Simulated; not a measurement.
**How far is this BaPb3 from the hull?**

Method: DFT PBE, scalar-relativistic, plane waves, PAW. All cells share a 420 eV cutoff and Γ-centred k meshes spaced at most about 0.3 Å⁻¹ (about 0.25 or finer for metals, 2π included). No spin polarisation.

The zero of energy is the elements' standard structures at the same level; no fitted shifts are applied.

All energies are static (0 K, no zero-point motion). Spin–orbit coupling, which can matter for Pb, is left out.

The competitors are the elements and 4 reference phases of this chemical system (from databases or known types: Ba2Pb, Ba3Pb5, BaPb, BaPb3), relaxed at the same level; other known phases may be missing.

The candidate was reached from: Mn3Fe type (Pmmm), changed on relaxing.

```cif
data_structure
_symmetry_space_group_name_H-M 'P4/mmm'
_symmetry_Int_Tables_number 123
_cell_length_a 4.3692
_cell_length_b 4.3692
_cell_length_c 7.5168
_cell_angle_alpha 90.000
_cell_angle_beta 90.000
_cell_angle_gamma 90.000
_cell_volume 143.49
loop_
_atom_site_label
_atom_site_type_symbol
_atom_site_symmetry_multiplicity
_atom_site_Wyckoff_symbol
_atom_site_fract_x
_atom_site_fract_y
_atom_site_fract_z
_atom_site_occupancy
Ba1 Ba 1 a 0.00000 0.00000 0.00000 1
Pb1 Pb 1 b 0.00000 0.00000 0.50000 1
Pb2 Pb 2 h 0.50000 0.50000 0.70563 1
```

Problem. Where does it stand against these competitors?

Solution. Not the lowest form: another structure of the same formula lies lower. Its formation energy is -0.274 eV/atom. The lowest competing phase at this composition is this:

```json
{"phase": "BaPb3", "space group": "R-3m (No. 166)", "source": "Materials Project", "share of atoms": "1.0000", "ΔE_f (eV/atom)": "-0.385"}
```

The candidate lies 111 meV/atom above this phase. The candidate matches no cell in the subsets of the Crystallography Open Database and the Materials Project at hand. It is metastable at best. Whether it is a true minimum wasn't tested by phonons.
